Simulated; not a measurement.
BP:
```
CELL_PARAMETERS angstrom
      3.27650     0.00000     0.00000
     -1.63825     2.83753     0.00000
      0.00000     0.00000     7.00477
ATOMIC_POSITIONS crystal
  B  0.00000 0.50000 0.33333
  B  0.50000 0.50000 0.66667
  B  0.50000 0.00000 0.00000
  P  0.00000 0.50000 0.83333
  P  0.50000 0.50000 0.16667
  P  0.50000 0.00000 0.50000
```

Relaxed with r²SCAN.

Task: Give charges and volumes of the independent atoms from Bader basins, DFT-r²SCAN with PAW potentials.

Result: 

```json
[
 {"atom": "B1", "Bader charge (e)": "+0.48", "Bader volume (Å³)": "6.7"},
 {"atom": "P4", "Bader charge (e)": "-0.48", "Bader volume (Å³)": "15.0"}
]
```

Space group P6_422. The start of the workflow was typed in or built on a structure type; neither database checked (COD, Materials Project) lists it. It is not the phase usual at ambient conditions (space group No. 216). The r²SCAN relaxation kept the symmetry of its start; whether a distortion lowers the energy is not shown.

Potentials: the earlier of the program's two PAW sets. The files were generated under PBE; for other functionals the program regenerates the frozen cores, and for LDA and PBEsol the local potential too.
